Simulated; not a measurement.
Input:

BaS:
```xyz
2
Lattice="0.0000 3.1658 3.1658 3.1658 0.0000 3.1658 3.1658 3.1658 0.0000" Properties=species:S:1:pos:R:3 pbc="T T T"
Ba     0.0000     0.0000     0.0000
S      3.1658     3.1658     3.1658
```

This is the PBEsol-relaxed structure.

### Question
All from DFT-PBEsol with PAW potentials, unless another level is named. Predict the Born charges (a third of the trace).

### Answer
Ba +2.62, S -2.62 e.

### Question
Predict the electronic dielectric constant ε∞ (DFPT).

### Answer
4.99.

Space group Fm-3m (rock salt). The PBEsol relaxation kept the symmetry of its start. Scalar-relativistic: spin–orbit coupling is off unless named, which matters more the heavier the elements.

Potentials: the later of the program's two PAW sets.
